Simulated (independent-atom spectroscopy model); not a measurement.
## LaMgAu: microprobe k-ratios

Material: LaMgAu, density 8.015 g/cm³ (from a cell in the Crystallography Open Database). Simulated microprobe data: single-scattering Monte Carlo (8000 tracks, Dirac elastic cross sections, Joy-Luo stopping), k-ratios against notional pure-element standards, absorption on the way out, no fluorescence or Coster-Kronig feeding. H to Be give no line.

Beam 15 keV at normal incidence, take-off angle 40°.

```csv
line,mass share (%),k-ratio,k / mass fraction,escaping fraction,mean depth (nm)
La Lα,38.5,0.363,0.94,0.88,190
Mg Kα,6.7,0.0409,0.61,0.38,230
Au Mα,54.7,0.463,0.85,0.69,220
```

Run: 0.50 s of CPU time on 1 thread of Intel(R) Xeon(R) Processor @ 2.60GHz (shared host), peak memory 0.87 GiB. The time includes the standards where they had not yet been cached.
